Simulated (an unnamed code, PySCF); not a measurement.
Question: A design asks for highest occupied level -8.7 to -6.9 eV (B3LYP/def2-TZVPD, PySCF); vertical ionisation energy (to the doublet) 9.3 to 13 eV (CCSD(T)/CBS(def2-TZVPPD,def2-QZVPPD), the unnamed code); dipole moment 2 to 2.7 D (PBE0/def2-TZVPD, PySCF). Which of the computed substances qualify?

Answer: Several could match; the two computed here: 

```
substance               highest occupied level  vertical ionisation energy (to the doublet)  dipole moment                                                                                                                 conditions
----------------------  ----------------------  -------------------------------------------  -------------  -------------------------------------------------------------------------------------------------------------------------
GeS (SMILES [S]=[Ge])                 -7.70 eV                                     10.30 eV         2.27 D  gas phase, geometry B3LYP-D3(BJ)/def2-TZVP; geometry B3LYP-D3(BJ)/def2-TZVP (unnamed code). Frozen core, no spin-orbit coupling
ClGa (SMILES [Cl][Ga])                -7.41 eV                                      9.81 eV         2.55 D    gas phase, geometry PBE-D3(BJ)/def2-TZVP; geometry B3LYP-D3(BJ)/def2-TZVP (unnamed code). Frozen core, no spin-orbit coupling
```

Stability and synthesis are not judged here.
